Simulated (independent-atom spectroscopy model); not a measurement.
Model calculation of the angle-resolved photoelectron peak ratio of a uniform film on a substrate, with effective attenuation lengths from TPP-2M inelastic mean free paths (nominal band gaps) corrected for elastic scattering by the single-scattering albedo, Dirac-Hartree-Slater cross sections, magic-angle geometry in the dipole approximation. Angles are from the surface normal. Film Al (2.48 g/cm³) on Si (2.33 g/cm³), photon energy 1486.7 eV, peaks Al 2s (film) and Si 2s (substrate).

Attenuation lengths: 2.84 nm for the film peak in the film, 2.79 nm for the substrate peak in the film and 2.75 nm in the substrate.

Q: The model is R = R∞·[1 − exp(−d/(L_f cos θ))]/exp(−d/(L_s cos θ)), with L_f and L_s the lengths of the film and substrate peaks in the film, and R∞ = 0.9050 the ratio of the two bulk signals. How thick is the film?

| emission angle (°) | film/substrate ratio |
| --- | --- |
| 0 | 1.07 |
| 10 | 1.10 |
| 20 | 1.18 |
| 30 | 1.33 |
| 40 | 1.61 |
| 45 | 1.84 |
| 50 | 2.16 |
| 55 | 2.66 |

A: d = 2.2 nm. At normal emission 1 − exp(−d/L_f) = 0.539 and exp(−d/L_s) = 0.454, which gives R ≈ 1.07.
